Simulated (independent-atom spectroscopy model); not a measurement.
Simulated: angle-resolved photoelectron peak ratio of a uniform film on a substrate, with effective attenuation lengths from TPP-2M inelastic mean free paths (nominal band gaps) corrected for elastic scattering by the single-scattering albedo, Dirac-Hartree-Slater cross sections, magic-angle geometry in the dipole approximation. Angles are from the surface normal. Film WS₂ (7.09 g/cm³) on SrTiO₃ (5.12 g/cm³), photon energy 1253.6 eV, peaks W 4d5/2 (film) and O 1s (substrate).

Attenuation lengths: 1.55 nm for the film peak in the film, 1.19 nm for the substrate peak in the film and 1.25 nm in the substrate.

**Question.** The model is R = R∞·[1 − exp(−d/(L_f cos θ))]/exp(−d/(L_s cos θ)), with L_f and L_s the lengths of the film and substrate peaks in the film, and R∞ = 1.193 the ratio of the two bulk signals. How thick is the film?

| emission angle (°) | film/substrate ratio |
| --- | --- |
| 0 | 0.499 |
| 10 | 0.509 |
| 20 | 0.541 |
| 30 | 0.601 |
| 40 | 0.707 |
| 45 | 0.789 |
| 50 | 0.902 |
| 55 | 1.06 |

**Answer.** d = 0.50 nm. At normal emission 1 − exp(−d/L_f) = 0.276 and exp(−d/L_s) = 0.658, which gives R ≈ 0.499.
